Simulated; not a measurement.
AlN:
```cif
data_Al2N2
_chemical_formula_sum 'Al2 N2'
_space_group_name_H-M_alt 'P63mc'
_space_group_IT_number 186
_space_group_name_Hall 'P 6c -2c'
_cell_length_a 3.08862
_cell_length_b 3.08862
_cell_length_c 4.94319
_cell_angle_alpha 90.000
_cell_angle_beta 90.000
_cell_angle_gamma 120.000
loop_
_atom_site_label
_atom_site_type_symbol
_atom_site_symmetry_multiplicity
_atom_site_Wyckoff_symbol
_atom_site_fract_x
_atom_site_fract_y
_atom_site_fract_z
_atom_site_occupancy
Al1 Al 2 b 0.66667 0.33333 0.49901 1
N1 N 2 b 0.33333 0.66667 0.38099 1
```

Relaxed at zero pressure with LDA (plane waves, PAW).

Question: The volume is lowered by 9 % and shape and atoms relax at that volume. What pressure results, and how do the axes share the change?

Answer: 23.7 GPa; a -2.8 %, b -2.8 %, c -3.7 %; the energy rises by 63 meV/atom.

Question: The gap sampled on the k-mesh is 4.42 eV before. And after?

Answer: 5.06 eV.

Question: Give the new structure.

Answer: 
Space group P6₃mc (No. 186); a = b = 3.0020 Å, c = 4.7617 Å, α = β = 90.00°, γ = 120.00°

| atom | site | symmetry | x | y | z |
|---|---|---|---|---|---|
| Al | 2b | 3m. | 0.6667 | 0.3333 | 0.4977 |
| N | 2b | 3m. | 0.3333 | 0.6667 | 0.3823 |

The phase is kept; no other phase was compared at this pressure.

Space group P6_3mc (wurtzite). The starting cell was relaxed with LDA under the symmetry of its start; its phonons on a q-mesh at zero pressure show no instability. Phonons of the compressed cell were not computed.

Potentials: the earlier of the program's two PAW sets. The files were generated under PBE; for other functionals the program regenerates the frozen cores, and for LDA and PBEsol the local potential too.
